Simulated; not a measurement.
Gd (bcc (W type), Im-3m) at seven volumes, plane-wave PAW r²SCAN+D4, scaled uniformly. One row is withheld.

| V (Å³/atom) | P (GPa) |
|---|---|
| 30.249 | 3.56 |
| 31.246 | 2.25 |
| 32.243 | 1.07 |
| 33.240 | 0.00 |
| 34.238 | -0.96 |
| 35.235 | ? |
| 36.232 | -2.39 |

Problem. Fit the shown pressures and predict the withheld one.

Solution. P = (3/2)B₀(x^(7/2) − x^(5/2))[1 + (3/4)(B′ − 4)(x − 1)] with x = (V₀/V)^(2/3). Least squares on the six rows gives V₀ = 33.243 Å³/atom, B₀ = 32.4 GPa, B′ = 3.36. At V = 35.235, x = 0.9619 and P = -1.71 GPa. The run itself gave -1.76 GPa.

The workflow started from an entry of the Crystallography Open Database (COD), which files this formula under 2 space groups. It is not the phase usual at ambient conditions (space group No. 194). The cell was relaxed with r²SCAN+D4 under the symmetry of its start; whether a distortion lowers the energy is not shown. Spin order of the final state: ferromagnetic, chosen from 3 collinear starts compared on coarse meshes (ties went to the first, and starts can fall back to one state), not a proven ground state. The 4f shell is in the valence, and the state reached may lie above the lowest one. Other orbital occupations within this spin state were not tried. No Hubbard U is applied. The pairwise dispersion correction was not fitted to metals. Scalar-relativistic: spin–orbit coupling is off unless named, which matters more the heavier the elements.

Potentials: the later of the program's two PAW sets.
